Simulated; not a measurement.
Input and command of a plane-wave DFT calculation:

```yaml
crystal:
  lattice:
    - [3.9702679054, 0.0, 0.0]
    - [-1.9851339527, 3.4383528659, 0.0]
    - [0.0, 0.0, 3.5122369166]
  atoms:
    - { symbol: Sc, position: [0.0, 0.0, 0.0] }
    - { symbol: Si, position: [0.3333333333, 0.6666666667, 0.5] }
    - { symbol: Si, position: [0.6666666667, 0.3333333333, 0.5] }
basis:
  ecutwfc: 420
kpoints:
  mp_grid: { grid: [12, 12, 12] }
hamiltonian:
  xc: pbesol
scf:
  occupations: { method: gaussian, width: 0.1 }
output:
  forces: true
  stress: true
  eigenvalues: true
relax:
  adjacent_minimum: "off"
  f_tol: 0.008
  max_steps: 50
  cell: { stress_tol: 0.08, p_target: 3.0 }
```

```bash
dft run input.yaml --threads 1 --pin off --max-ram 2560MiB --backend cpu --events-out ev --progress --plain --runs-dir out
```

Processor: Arm Neoverse V2, 1 thread, on a host shared with other jobs.

Q: Estimate time, memory and problem size.

A: About 25 s on 1 thread of Arm Neoverse V2 (shared host), peak memory 0.38 GiB. It solves 14 bands at 133 k points (the mesh reduced by symmetry) with about 935 plane waves (on the last cell), in 31 SCF iterations over 5 ionic steps.
